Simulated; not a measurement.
Ge$_{2}$Sb$_{2}$TeSe$_{4}$ (P-3m1), relaxed with r²SCAN+D4 (plane waves, PAW): a = b = 3.996 Å, c = 17.156 Å, α = β = 90.00°, γ = 120.00°.

- ΔH_f (eV/atom): -0.15

Problem. The same phase is relaxed and computed with PBE+D3(BJ) in the same code. What are the cell and these values now?

Solution. a = b = 4.0142 Å, c = 16.8307 Å, α = β = 90.00°, γ = 120.00°.

ΔH_f (eV/atom): -0.19

Typed or built starts, not in the databases checked: Ge2Sb2TeSe4, P-3m1 (Pearson symbol hP9). All cells were relaxed under the symmetry of their starts (and spin orders); stability against distortions was not tested throughout. Scalar-relativistic: spin–orbit coupling is off unless named, which matters more the heavier the elements.

Potentials: the earlier of the program's two PAW sets.

The program is a plane-wave DFT code.

Formation energies count from the lowest solids of the elements computed at the same level, not from gases.
